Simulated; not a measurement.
Question: A sheet of Ge3H (diamond (111) sheet of 3 bilayers, P-3m1 in the vacuum cell, 8 atoms) is relaxed with PBE (plane waves, PAW). What in-plane lattice and thickness result?

Answer: a = 4.068 Å; 10.48 Å between the outermost nuclei.

Band gap: 0.36 eV (direct). Valence-band maximum: at Γ. Conduction-band minimum: at Γ. Ionisation potential (Kohn–Sham): 4.50 eV. Electron affinity (Kohn–Sham): 4.15 eV. Electron effective mass, in the valley at Γ: 0.055 mₑ. Hole effective mass, in the valley at Γ: band 1: 0.67 mₑ; band 2: 0.030 mₑ.

The layer was typed in or built on a layer type; whether it exists free-standing was not checked. The PBE relaxation kept the symmetry of its start; whether a distortion lowers the energy is not shown. Spin–orbit coupling is left out wherever it is not named.

Potentials: the later of the program's two PAW sets.
